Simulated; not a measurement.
Input file for the program:

Input:
```yaml
crystal:
  lattice:
    - [1.53636, -4.6716, 0.0]
    - [1.53636, 4.6716, 0.0]
    - [0.0, 0.0, 3.85594]
  atoms:
    - { symbol: Al, position: [0.639, 0.361, 0.25] }
    - { symbol: Ir, position: [0.918, 0.082, 0.25] }
    - { symbol: Al, position: [0.361, 0.639, 0.75] }
    - { symbol: Ir, position: [0.082, 0.918, 0.75] }
kpoints:
  mp_grid: { grid: [11, 11, 9] }
hamiltonian:
  xc: r2scan
  pseudopotentials: { kind: paw }
scf:
  occupations: { method: gaussian, width: 0.1 }
relax:
  f_tol: 0.02
  max_steps: 150
  cell: {}
output: { eigenvalues: true }
```

Output (shortened):

```
Pseudopotential: Al, paw, valence charge 3
Pseudopotential: Ir, paw, valence charge 17
Functional definition: r2SCAN
Crystal: 4 atoms, lattice volume = 55.350 Å³
Basis set: ecut = 500 eV, 1395 PW (Γ), exchange–correlation on 144×144×120 points (64 copies of the dense FFT grid, shifted against one another)
Bands: 24, of which v1, the nominal top of the filled ones, is band 20 counted from 1 (19 counted from 0)
Symmetry: 8 space group operations
Space group: Cmcm (ITA 63), of the structure as read, at distance tolerance 3.8e-5 Å
k-points: 180 of 1089
SCF 1 converged in 7 iterations: F = -24979.535741 eV  dr2 = 5.36e-8
relax step   1: F+E_penalty+E_count = -24979.53574073 eV  Δ(F+E_penalty+E_count) = +0.000e0 eV  max|allowed force component| = 3.550e0 eV/Å  Δτ_max = 0.0000 Å  P = +24.887 GPa  Ω = 55.350 Å³  (7 SCF iters, dr2 threshold 1.00e-7 eV, accepted)
Crystal: 4 atoms, lattice volume = 58.319 Å³
Basis set: ecut = 500 eV, 1475 PW (Γ), exchange–correlation on 144×144×120 points (64 copies of the dense FFT grid, shifted against one another)
SCF 2 converged in 7 iterations: F = -24980.463020 eV  dr2 = 1.29e-7
relax step   2: F+E_penalty+E_count = -24980.46301968 eV  Δ(F+E_penalty+E_count) = -9.273e-1 eV  max|allowed force component| = 5.868e-1 eV/Å  Δτ_max = 0.0789 Å  P = +2.259 GPa  Ω = 58.319 Å³  energy of the carried Pulay correction = -1.381e-3 eV  (7 SCF …
Crystal: 4 atoms, lattice volume = 57.381 Å³
Basis set: ecut = 500 eV, 1455 PW (Γ), exchange–correlation on 144×144×120 points (64 copies of the dense FFT grid, shifted against one another)
SCF 3 converged in 6 iterations: F = -24980.645035 eV  dr2 = 2.16e-7
relax step   3: F+E_penalty+E_count = -24980.64503529 eV  Δ(F+E_penalty+E_count) = -1.820e-1 eV  max|allowed force component| = 5.591e-2 eV/Å  Δτ_max = 0.0256 Å  P = +2.695 GPa  Ω = 57.381 Å³  energy of the carried Pulay correction = -9.527e-4 eV  (6 SCF …
Crystal: 4 atoms, lattice volume = 57.703 Å³
SCF 4 converged in 5 iterations: F = -24980.655112 eV  dr2 = 1.68e-7
relax step   4: F+E_penalty+E_count = -24980.65511169 eV  Δ(F+E_penalty+E_count) = -1.008e-2 eV  max|allowed force component| = 2.641e-2 eV/Å  Δτ_max = 0.0010 Å  P = +1.115 GPa  Ω = 57.703 Å³  energy of the carried Pulay correction = -1.100e-3 eV  (5 SCF …
Crystal: 4 atoms, lattice volume = 58.057 Å³
Basis set: ecut = 500 eV, 1471 PW (Γ), exchange–correlation on 144×144×120 points (64 copies of the dense FFT grid, shifted against one another)
SCF 5 converged in 6 iterations: F = -24980.657677 eV  dr2 = 5.46e-8
relax step   5: F+E_penalty+E_count = -24980.65767738 eV  Δ(F+E_penalty+E_count) = -2.566e-3 eV  max|allowed force component| = 4.987e-2 eV/Å  Δτ_max = 0.0144 Å  P = -0.142 GPa  Ω = 58.057 Å³  energy of the carried Pulay correction = -1.262e-3 eV  (6 SCF …
Crystal: 4 atoms, lattice volume = 58.164 Å³
Basis set: ecut = 500 eV, 1467 PW (Γ), exchange–correlation on 144×144×120 points (64 copies of the dense FFT grid, shifted against one another)
SCF 6 converged in 7 iterations: F = -24980.659347 eV  dr2 = 5.24e-9
relax step   6: F+E_penalty+E_count = -24980.65934709 eV  Δ(F+E_penalty+E_count) = -1.670e-3 eV  max|allowed force component| = 5.886e-2 eV/Å  Δτ_max = 0.0167 Å  P = -0.499 GPa  Ω = 58.164 Å³  energy of the carried Pulay correction = -1.311e-3 eV  (7 SCF …
Crystal: 4 atoms, lattice volume = 58.245 Å³
the search or the solves at the SCF's close seem to have found levels that the self-consistency loop had missed (the run counts 1) …
SCF 7 converged in 7 iterations: F = -24980.664019 eV  dr2 = 4.67e-8
relax step   7: F+E_penalty+E_count = -24980.66401930 eV  Δ(F+E_penalty+E_count) = -4.672e-3 eV  max|allowed force component| = 7.881e-2 eV/Å  Δτ_max = 0.0267 Å  P = -0.795 GPa  Ω = 58.245 Å³  energy of the carried Pulay correction = -1.347e-3 eV  (7 SCF …
Crystal: 4 atoms, lattice volume = 58.316 Å³
Basis set: ecut = 500 eV, 1483 PW (Γ), exchange–correlation on 144×144×120 points (64 copies of the dense FFT grid, shifted against one another)
SCF 8 converged in 7 iterations: F = -24980.668715 eV  dr2 = 1.79e-8
relax step   8: F+E_penalty+E_count = -24980.66871529 eV  Δ(F+E_penalty+E_count) = -4.696e-3 eV  max|allowed force component| = 1.080e-1 eV/Å  Δτ_max = 0.0268 Å  P = -1.002 GPa  Ω = 58.316 Å³  energy of the carried Pulay correction = -1.380e-3 eV  (7 SCF …
Crystal: 4 atoms, lattice volume = 58.259 Å³
Basis set: ecut = 500 eV, 1479 PW (Γ), exchange–correlation on 144×144×120 points (64 copies of the dense FFT grid, shifted against one another)
SCF 9 converged in 7 iterations: F = -24980.702178 eV  dr2 = 3.90e-7
relax step   9: F+E_penalty+E_count = -24980.70217766 eV  Δ(F+E_penalty+E_count) = -3.346e-2 eV  max|allowed force component| = 6.918e-1 eV/Å  Δτ_max = 0.1951 Å  P = -0.659 GPa  Ω = 58.259 Å³  energy of the carried Pulay correction = -1.354e-3 eV  (7 SCF …
Crystal: 4 atoms, lattice volume = 57.328 Å³
SCF 10 converged in 8 iterations: F = -24980.712374 eV  dr2 = 9.01e-8
relax step  10: F+E_penalty+E_count = -24980.71237424 eV  Δ(F+E_penalty+E_count) = -1.020e-2 eV  max|allowed force component| = 1.073e0 eV/Å  Δτ_max = 0.1966 Å  P = +1.744 GPa  Ω = 57.328 Å³  energy of the carried Pulay correction = -9.280e-4 eV  (8 SCF …
Crystal: 4 atoms, lattice volume = 55.778 Å³
Basis set: ecut = 500 eV, 1423 PW (Γ), exchange–correlation on 144×144×120 points (64 copies of the dense FFT grid, shifted against one another)
SCF 11 converged in 7 iterations: F = -24980.905120 eV  dr2 = 1.19e-7
relax step  11: F+E_penalty+E_count = -24980.90511959 eV  Δ(F+E_penalty+E_count) = -1.927e-1 eV  max|allowed force component| = 5.698e-1 eV/Å  Δτ_max = 0.0478 Å  P = +4.659 GPa  Ω = 55.778 Å³  energy of the carried Pulay correction = -2.037e-4 eV  (7 SCF …
Crystal: 4 atoms, lattice volume = 55.663 Å³
Basis set: ecut = 500 eV, 1419 PW (Γ), exchange–correlation on 144×144×120 points (64 copies of the dense FFT grid, shifted against one another)
SCF 12 converged in 8 iterations: F = -24981.027166 eV  dr2 = 3.20e-7
relax step  12: F+E_penalty+E_count = -24981.02716609 eV  Δ(F+E_penalty+E_count) = -1.220e-1 eV  max|allowed force component| = 2.782e-1 eV/Å  Δτ_max = 0.1408 Å  P = +2.243 GPa  Ω = 55.663 Å³  energy of the carried Pulay correction = -1.492e-4 eV  (8 SCF …
Crystal: 4 atoms, lattice volume = 55.114 Å³
Basis set: ecut = 500 eV, 1383 PW (Γ), exchange–correlation on 144×144×120 points (64 copies of the dense FFT grid, shifted against one another)
SCF 13 converged in 9 iterations: F = -24980.878227 eV  dr2 = 8.52e-8
relax step  13: F+E_penalty+E_count = -24980.87822724 eV  Δ(F+E_penalty+E_count) = +1.489e-1 eV  max|allowed force component| = 1.111e0 eV/Å  Δτ_max = 0.1950 Å  P = +1.796 GPa  Ω = 55.114 Å³  energy of the carried Pulay correction = +1.132e-4 eV  (9 SCF …
Crystal: 4 atoms, lattice volume = 56.318 Å³
Basis set: ecut = 500 eV, 1427 PW (Γ), exchange–correlation on 144×144×120 points (64 copies of the dense FFT grid, shifted against one another)
SCF 14 converged in 11 iterations: F = -24981.052351 eV  dr2 = 1.47e-11
relax step  14: F+E_penalty+E_count = -24981.05235107 eV  Δ(F+E_penalty+E_count) = -2.518e-2 eV  max|allowed force component| = 1.219e-1 eV/Å  Δτ_max = 0.0408 Å  P = -1.100 GPa  Ω = 56.318 Å³  energy of the carried Pulay correction = -4.584e-4 eV  (11 SCF iters, accepted)
Crystal: 4 atoms, lattice volume = 55.789 Å³
Basis set: ecut = 500 eV, 1403 PW (Γ), exchange–correlation on 144×144×120 points (64 copies of the dense FFT grid, shifted against one another)
SCF 15 converged in 8 iterations: F = -24981.046186 eV  dr2 = 1.94e-7
relax step  15: F+E_penalty+E_count = -24981.04618601 eV  Δ(F+E_penalty+E_count) = +6.165e-3 eV  max|allowed force component| = 2.492e-1 eV/Å  Δτ_max = 0.0794 Å  P = +0.060 GPa  Ω = 55.789 Å³  energy of the carried Pulay correction = -2.088e-4 eV  (8 SCF …
Crystal: 4 atoms, lattice volume = 55.848 Å³
Basis set: ecut = 500 eV, 1415 PW (Γ), exchange–correlation on 144×144×120 points (64 copies of the dense FFT grid, shifted against one another)
the search or the solves at the SCF's close seem to have found levels that the self-consistency loop had missed (the run counts 1) …
SCF 16 converged in 10 iterations: F = -24981.064265 eV  dr2 = 5.16e-12
relax step  16: F+E_penalty+E_count = -24981.06426544 eV  Δ(F+E_penalty+E_count) = -1.191e-2 eV  max|allowed force component| = 1.610e-2 eV/Å  Δτ_max = 0.0385 Å  P = +0.207 GPa  Ω = 55.848 Å³  energy of the carried Pulay correction = -2.368e-4 eV  (10 SCF iters, accepted)
Crystal: 4 atoms, lattice volume = 55.897 Å³
Basis set: ecut = 500 eV, 1399 PW (Γ), exchange–correlation on 144×144×120 points (64 copies of the dense FFT grid, shifted against one another)
SCF 17 converged in 5 iterations: F = -24981.064602 eV  dr2 = 8.32e-8
relax step  17: F+E_penalty+E_count = -24981.06460160 eV  Δ(F+E_penalty+E_count) = -3.362e-4 eV  max|allowed force component| = 8.065e-3 eV/Å  Δτ_max = 0.0050 Å  P = -0.059 GPa  Ω = 55.897 Å³  energy of the carried Pulay correction = -2.598e-4 eV  (5 SCF …
Crystal: 4 atoms, lattice volume = 55.885 Å³
SCF 18 converged in 4 iterations: F = -24981.064631 eV  dr2 = 4.00e-8
relax step  18: F+E_penalty+E_count = -24981.06463083 eV  Δ(F+E_penalty+E_count) = -2.922e-5 eV  max|allowed force component| = 1.058e-3 eV/Å  Δτ_max = 0.0010 Å  P = +0.004 GPa  Ω = 55.885 Å³  energy of the carried Pulay correction = -2.540e-4 eV  (4 SCF …
Crystal: 4 atoms, lattice volume = 55.885 Å³
Basis set: ecut = 500 eV, 1399 PW (Γ), exchange–correlation on 160×160×128 points (64 copies of the dense FFT grid, shifted against one another)
SCF 19 converged in 6 iterations: F = -24981.065813 eV  dr2 = 1.70e-11
relax step  19: F+E_penalty+E_count = -24981.06581267 eV  Δ(F+E_penalty+E_count) = -1.182e-3 eV  max|allowed force component| = 8.978e-4 eV/Å  Δτ_max = 0.0000 Å  P = +0.007 GPa  Ω = 55.885 Å³  stress off target by 3.34e-2 GPa  SCF on the basis re-selected at …
SCF converged after 6 iterations
Free energy (F): -24981.065813 eV
Harris-Foulkes:  -24981.065813 eV  (|F-HF|=2.91e-11)
Internal energy: -24981.059129 eV  (E = F + TS)
E sigma→0 (E₀):  -24981.062471 eV
Entropy (-TS):   -0.006684 eV (-1.671 meV/atom)
Fermi energy:    17.192218 eV
--- Per-component energies (eV) ---
  E_band       = -382.916833
  E_kinetic    = 1304.582355
  E_local      = -3433.862161  (includes V_loc(G=0)·N_el)
  E_nonlocal   = 168.632747
  E_hartree    = 1378.609055
  E_xc         = -588.111984
  E_vxc        = -736.262367  (∫ρ·V_xc dr)
  E_paw        = -19447.363640  (= ΣΔE_a)
  E_vpaw       = -488.551879  (= ΣTr[D̂ρ^β])
  E_aug_tail   = -0.000034  (compensation charges beyond the density's cutoff)
  E_vtau       = 45.326420  (kinetic-family band-sum trace: ∫τ·v_τ [+ j·A + Jᵃ·Aᵃ] dr)
  E_ewald      = -4362.791464
  E_core_change = -0.754003  (= ΣΔE_core)
  E_smearing   = -0.006684  (= −TS)
  E_closure    =  0.000000  (closes the sum)
  Σ components = -24981.065813   (vs F -24981.065813, Δ=0.00e0)
--- Forces (eV/Å), atoms counted from 1 ---
  atom   1  Al     0.00000000     0.00002156     0.00000000
  atom   2  Ir     0.00000000     0.00089779     0.00000000
  atom   3  Al     0.00000000    -0.00002156     0.00000000
  atom   4  Ir     0.00000000    -0.00089779     0.00000000
  max |Σ_I F_I| component: 6.94e-18 eV/Å
--- Stress (GPa, compression-positive) ---
       -0.033415       0.000000       0.000000
        0.000000       0.023661       0.000000
        0.000000       0.000000       0.031908
  P = ⅓ Tr σ = 0.0074 GPa (0.074 kbar)
--- Band table (eV; the first three rows and the last of 180) ---
  k-point 0: bands = ["-76.5499", "-76.5432", "-32.9240", "-32.9123", "-32.8494", "-32.8300", "-32.7561", "-32.7313", "5.3815", "9.7347", "11.5480", "12.3786", "12.7415", "13.1526", "15.4118", "15.6666", "15.7901", "15.9768", "16.0325", "16.1041", "16.3530", …
  k-point 1: bands = ["-76.5497", "-76.5434", "-32.9234", "-32.9128", "-32.8491", "-32.8313", "-32.7553", "-32.7321", "5.5159", "9.7949", "11.3899", "12.4179", "12.6384", "13.1795", "14.9379", "15.5332", "15.8151", "15.8234", "16.0961", "16.1841", "16.4838", …
  k-point 2: bands = ["-76.5491", "-76.5440", "-32.9218", "-32.9141", "-32.8483", "-32.8348", "-32.7532", "-32.7343", "5.9128", "9.8335", "11.0182", "12.3735", "12.5476", "13.2512", "14.3407", "15.3467", "15.5799", "15.6149", "16.2711", "16.4226", "16.6647", …
  k-point 179: bands = ["-76.5470", "-76.5460", "-32.9310", "-32.9295", "-32.8337", "-32.8303", "-32.7461", "-32.7413", "8.3303", "8.9614", "10.2700", "10.9798", "12.7987", "13.0820", "14.1021", "14.2557", "15.4907", "15.5594", "16.1980", "16.3409", …
--- Relaxed structure (18 steps of the walk, 16 accepted, 1 SCFs on fresh bases) ---
  F+E_penalty+E_count = -24981.06581267 eV   max|allowed force component| = 8.978e-4 eV/Å   (the final SCF, on the basis selected at the relaxed cell)
  cell:  # Å, volume = 55.8846 Å³
    - [1.4143407889320547, -4.775349040482378, 0.0]
    - [1.4143407889320547, 4.775349040482378, 0.0]
    - [0.0, 0.0, 4.13716660060451]
  atoms:
    - { symbol: Al, position: [0.5857448094897432, 0.4142551905102567, 0.25] }
    - { symbol: Ir, position: [0.8486954623072697, 0.15130453769273033, 0.25] }
    - { symbol: Al, position: [0.4142551905102567, 0.5857448094897432, 0.7499999999999999] }
    - { symbol: Ir, position: [0.15130453769273033, 0.8486954623072697, 0.7499999999999999] }
```

Cost: around 10 core-minutes (rough) on shared cores.

The start of the workflow was typed in or built on a structure type; neither database checked (COD, Materials Project) lists it. Its standing as an ambient phase is unchecked. The cell was relaxed with r²SCAN under the symmetry of its start; whether a distortion lowers the energy is not shown. The run is not spin-polarised. Spin–orbit coupling is left out wherever it is not named.

Potentials: the later of the program's two PAW sets.

The program is a plane-wave DFT code.
